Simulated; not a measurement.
AlRh (CsCl type), relaxed with PBEsol (plane waves, PAW): a = b = c = 2.9715 Å, α = β = γ = 90.00°.

* **ΔH_f (eV/atom)**: -1.09
* **B₀ by P(V) fit (GPa)**: 212
* **K_Hill (GPa)**: 212
* **G_Hill (GPa)**: 104
* **Θ_D (K)**: 502

The same phase is relaxed and computed with r²SCAN in the same code. What are the cell and these values now?

a = b = c = 2.977 Å, α = β = γ = 90.00°.

ΔH_f (eV/atom): -1.17
B₀ by P(V) fit (GPa): 215
K_Hill (GPa): 215
G_Hill (GPa): 111
Θ_D (K): 517

Built on a structure type that need not be the filed one of that space group: AlRh, CsCl type. Standing as an ambient phase not checked: AlRh, CsCl type. All cells were relaxed under the symmetry of their starts (and spin orders); stability against distortions was not tested throughout. Named crystals with no word on spin ran without spin polarisation. Scalar-relativistic: spin–orbit coupling is off unless named, which matters more the heavier the elements.

Potentials: the earlier of the program's two PAW sets. The files were generated under PBE; for other functionals the program regenerates the frozen cores, and for LDA and PBEsol the local potential too.

The program is a plane-wave DFT code.

Formation energies count from the lowest solids of the elements computed at the same level, not from gases.
